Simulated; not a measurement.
Is this LaHfO stable against decomposition?

These are results of DFT PBE, scalar-relativistic, plane waves, PAW, not measurements. All cells share a 420 eV cutoff and Γ-centred k meshes spaced about 0.3 Å⁻¹ or finer (0.25 for metals, 2π included). No spin polarisation.

Energies over the elements count from the elements' standard structures at the same level (O₂ as a molecule), with no fitted energy shifts.

All energies are static (0 K, no zero-point motion). Spin–orbit coupling, which can matter for Hf, is left out.

The competitors are the elements and 6 reference phases of this chemical system (from databases or known types: HfO2, HfO3, La2Hf2O7, La2O3, LaO, LaO2), relaxed at the same level; other known phases may be missing.

The candidate was reached from: a relaxed cell, shaken at random and relaxed again.

```
La Hf O
1.0
     3.77086   -4.27755    0.00000
     3.77086    4.27755    0.00000
     0.00000    0.00000    3.68838
La Hf O
2 2 2
Direct
  0.26668 0.73332 0.00000
  0.73332 0.26668 0.00000
  0.78417 0.78417 0.50000
  0.21583 0.21583 0.50000
  0.00000 0.50000 0.50000
  0.50000 0.00000 0.50000
```

**Question.** Is it stable, and against what?

**Answer.** Not stable. Its formation energy is -1.778 eV/atom. The lowest competing mixture at this composition is this:

```
phase     space group   source  share of atoms  ΔE_f (eV/atom)
   La               -  element          0.1111           0.000
   Hf               -  element          0.3333         -0.0012
La2O3  Ia-3 (No. 206)      COD          0.5556          -3.419
```

The lowest database cell of Hf (-0.0012) lies slightly below the reference, hence the non-zero entry.

The mixture lies at -1.900 eV/atom, and the candidate lies 122 meV/atom above it. The candidate matches no cell in the subsets of the Crystallography Open Database and the Materials Project at hand. It is metastable at best. Phonons aren't part of this comparison.
